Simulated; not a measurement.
LiI (rock salt), relaxed and computed with several functionals (plane waves, PAW). Much of their spread follows the volume that each gives.

```json
[
 {"functional": "LDA", "V (Å³/atom)": "24.44", "highest Γ mode, no LO–TO term (cm⁻¹)": "?"},
 {"functional": "PBE", "V (Å³/atom)": "27.26", "highest Γ mode, no LO–TO term (cm⁻¹)": "117"},
 {"functional": "PBEsol", "V (Å³/atom)": "25.70", "highest Γ mode, no LO–TO term (cm⁻¹)": "158"},
 {"functional": "r²SCAN", "V (Å³/atom)": "27.25", "highest Γ mode, no LO–TO term (cm⁻¹)": "125"}
]
```

Q: Fit a straight line to ln ω against ln V and predict the withheld value.

A: Least squares on the 3 shown rows: ln ω = -4.56 × ln V + (19.867), with a scatter of 3 %. For LDA this gives 199. The run itself gave 170, outside the scatter. That scatter is no error bar here: PBE and r²SCAN have nearly the same volume, so the slope rests on the PBEsol row alone against these two, and LDA lies outside the fitted range. The functionals also differ at equal volume (117 against 125).

All cells were relaxed under the symmetry of their starts (and spin orders); stability against distortions was not tested throughout. Spin–orbit coupling is left out wherever it is not named.

Potentials: the later of the program's two PAW sets.

The program is a plane-wave DFT code.
